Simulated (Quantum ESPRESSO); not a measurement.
Electric field gradients in Cs$_{2}$NaLaBr$_{6}$

```xyz
10
Lattice="0.0000 5.8714 5.8714 5.8714 0.0000 5.8714 5.8714 5.8714 0.0000" Properties=species:S:1:pos:R:3 pbc="T T T"
Cs     8.8071     8.8071     8.8071
Cs     2.9357     2.9357     2.9357
Na     0.0000     0.0000     0.0000
La     5.8714     5.8714     5.8714
Br     8.8030     5.8714     5.8714
Br     2.9398     5.8714     5.8714
Br     5.8714     8.8030     5.8714
Br     5.8714     2.9398     5.8714
Br     5.8714     5.8714     8.8030
Br     5.8714     5.8714     2.9398
```
The geometry is a computed Materials Project entry, not a measured one. It is Cs2NaLaBr6 in Fm-3m; whether this form has been observed was not checked. Stability against distortions was not tested. The run has no spin polarisation.

Convention: |Vzz| is the largest principal value, η_Q = (Vxx − Vyy)/Vzz, |C_Q| = |eQVzz/h|. Cores are frozen. Against all-electron runs on small test molecules, this scheme's |Vzz| missed by −5 % on Br.

Quadrupole moments taken as inputs (sizes, barn, from the tables of PySCF and pymatgen): ¹³³Cs 0.00343, ²³Na 0.104, ¹³⁹La 0.2, ⁷⁹Br 0.313.

Q: What do the calculations give at each independent site (field gradients by the PAW reconstruction of the field gradient on a scalar-relativistic PBE ground state (a modified build of Quantum ESPRESSO, JTH datasets), 30 Ha, k-mesh 4×4×4 through Γ)?

A: 
```
site                          site symmetry  Vzz (a.u.)   η_Q  ∣C_Q∣ (MHz)
----------------------------  -------------  ----------  ----  -----------
Cs (atoms 1, 2)                        -43m           0     –    0 (¹³³Cs)
Na (atom 3)                            m-3m           0     –     0 (²³Na)
La (atom 4)                            m-3m           0     –    0 (¹³⁹La)
Br (atoms 5, 6, 7, 8, 9, 10)            4mm       0.606  0.00  44.5 (⁷⁹Br)
```
